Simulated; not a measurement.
Relaxed hypothetical SiO2 (CdI2 type):

```xyz
3
Lattice="2.6701 0.0000 0.0000 -1.3351 2.3124 0.0000 0.0000 0.0000 4.5084" Properties=species:S:1:pos:R:3 pbc="T T T"
Si     0.0000     0.0000     0.0000
O      1.3351     0.7708     0.9115
O      0.0000     1.5416     3.5969
```

The numbers are results of PBEsol-D3(BJ) (plane waves to 420 eV, PAW, scalar-relativistic), not measurements. k mesh 11×11×6 (Γ-centred), Fermi-Dirac smearing 0.05 eV. SiO2 was placed on the CdI2 prototype; in this space group it isn't among the measured cells at hand, so it is a hypothetical phase, unless it forms under other conditions; the measured ambient cells at hand have space group No. 92 or 136 or 152 or 180. SiO2 was relaxed with its symmetry unable to fall.

One atom of the cell was then moved (with its periodic images), all else fixed, and the forces (eV/Å) came out as:

```json
[
 {"atom": "Si1", "Fx": "-1.107", "Fy": "-0.639", "Fz": "-1.324"},
 {"atom": "O2", "Fx": "1.479", "Fy": "0.854", "Fz": "1.636"},
 {"atom": "O3", "Fx": "-0.372", "Fy": "-0.215", "Fz": "-0.312"}
]
```

Problem. Which atom was moved, and by which vector (Å)?

Solution. O2, by (-0.08, -0.05, -0.05), 0.11 Å in all.

(A displaced cell: forces are minus the slopes of the energy, force constants its curvatures, and phonons follow from these.)
